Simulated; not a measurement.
An input:

Input:
```yaml
crystal:
  lattice:
    - [2.2226447482, 1.2832445437, 10.6649597445]
    - [-2.2226447482, 1.2832445437, 10.6649597445]
    - [0.0, -2.5664890873, 10.6649597445]
  atoms:
    - { symbol: Bi, position: [0.6025244008, 0.6025244008, 0.6025244008] }
    - { symbol: Bi, position: [0.3974755992, 0.3974755992, 0.3974755992] }
    - { symbol: Te, position: [0.7846808464, 0.7846808464, 0.7846808464] }
    - { symbol: Te, position: [0.2153191536, 0.2153191536, 0.2153191536] }
    - { symbol: Te, position: [0.0, 0.0, 0.0] }
kpoints:
  mp_grid: { grid: [7, 7, 7] }
basis: { xc_grid: 2 }
hamiltonian:
  xc: pbe
  pseudopotentials: { kind: paw }
scf:
  occupations: { method: gaussian, width: 0.01 }
relax:
  f_tol: 0.01
  max_steps: 60
  cell: { stress_tol: 0.004 }
output: { eigenvalues: true }
```

### Question
How many symmetry operations and irreducible k-points will the run report?

### Answer
12 operations, 44 of 343 k-points.

### Question
With a cutoff of 420 eV, how many plane waves at Γ?

### Answer
3599.

It took very roughly 2.1 core-minutes on shared server cores.

Space group R-3m. The PBE relaxation kept the symmetry of its start. A crystal of weakly bound layers computed without a dispersion correction: the cell and the soft elastic constants depend strongly on that. Spin–orbit coupling is left out wherever it is not named.

Potentials: the later of the program's two PAW sets.

The program is a plane-wave DFT code.
